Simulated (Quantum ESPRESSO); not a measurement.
Field gradients of H4NF from the PAW reconstruction of the field gradient on a scalar-relativistic PBE ground state (a modified build of Quantum ESPRESSO, JTH datasets), 30 Ha, k-mesh 6×6×3 through Γ:

```
FH4N
1.0
    4.40767     0.00000     0.00000
   -2.20383     3.81715     0.00000
    0.00000     0.00000     7.13632
H N F
8 2 2
Direct
  0.53388   0.06775   0.92669
  0.46613   0.53388   0.42669
  0.93225   0.46613   0.92669
  0.46613   0.93225   0.42669
  0.53388   0.46613   0.92669
  0.06775   0.53388   0.42669
  0.33333   0.66667   0.22863
  0.66667   0.33333   0.72863
  0.33333   0.66667   0.37471
  0.66667   0.33333   0.87471
  0.33333   0.66667   0.99764
  0.66667   0.33333   0.49764
```
The cell was made here from a computed Materials Project entry: H1 and its equivalents moved by 0.04 Å along (0.00, -0.76, 0.65), space group kept. The parent is H4NF in P6₃mc; whether this form has been observed was not checked. Stability against distortions was not tested.

Vzz is the sum of three terms, each taken along its main axis: the smooth valence density, the ions (nucleus and frozen core) with the augmentation charges of all other spheres, and the all-electron minus smooth density in the atom's own sphere. The split hangs on the datasets.  Cores are frozen. Against all-electron runs on small test molecules, this scheme's |Vzz| missed by −3 to +1 % on H, −6 to +4 % (−29 % in KF) on F.

| site | smooth valence density | ions and other spheres | own sphere | Vzz (a.u.) |
|---|---|---|---|---|
| H1 (atoms 1, 2, 3, 4, 5, 6) | -1.451 | 1.633 | … | … |
| H2 (atoms 7, 8) | -1.478 | 1.732 | … | … |
| F (atoms 11, 12) | -0.007 | -0.005 | … | … |

Problem. Fill in the missing entries.

Solution. 
- H1 (atoms 1, 2, 3, 4, 5, 6), own sphere: -0.004
- H1 (atoms 1, 2, 3, 4, 5, 6), Vzz (a.u.): 0.178
- H2 (atoms 7, 8), own sphere: -0.004
- H2 (atoms 7, 8), Vzz (a.u.): 0.251
- F (atoms 11, 12), own sphere: -0.062
- F (atoms 11, 12), Vzz (a.u.): -0.074
